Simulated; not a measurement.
CeO₂ (rutile, P4_2/mnm) at seven volumes, PBEsol (plane waves, PAW), shape and atoms relaxed at each. One row is withheld.

| V (Å³/atom) | P (GPa) | gap on the k-mesh (eV) |
|---|---|---|
| 14.082 | 15.33 | 2.48 |
| 14.546 | 9.40 | 2.40 |
| 15.010 | 4.31 | 2.27 |
| 15.474 | -0.01 | 2.12 |
| 15.939 | ? | ? |
| 16.403 | -6.53 | 1.89 |
| 16.867 | -8.75 | 1.83 |

Fit the shown pressures and predict the withheld one.

Third-order Birch–Murnaghan: P = (3/2)B₀(x^(7/2) − x^(5/2))[1 + (3/4)(B′ − 4)(x − 1)] with x = (V₀/V)^(2/3). Least squares on the six rows gives V₀ = 15.479 Å³/atom, B₀ = 128.0 GPa, B′ = 5.06. At V = 15.939, x = 0.9807 and P = -3.48 GPa. The run itself gave -3.64 GPa.

Do the same for the gap.

A parabola in y = ln(V/V₀) gives E_g = 2.14 + (-3.8)y + (0)y² eV; at y = 0.0293 that is 2.02 eV. The run gave 1.99 eV.

The workflow started from a Materials Project entry (that database holds measured and hypothetical structures alike); the Crystallography Open Database copy checked does not list it. It is not the phase usual at ambient conditions (space group No. 225). Symmetry was held in the PBEsol relaxation; whether a distortion lowers the energy is not shown. The run is not spin-polarised. The 4f shell is in the valence. No Hubbard U is applied. Spin–orbit coupling is left out wherever it is not named.

Potentials: the later of the program's two PAW sets.
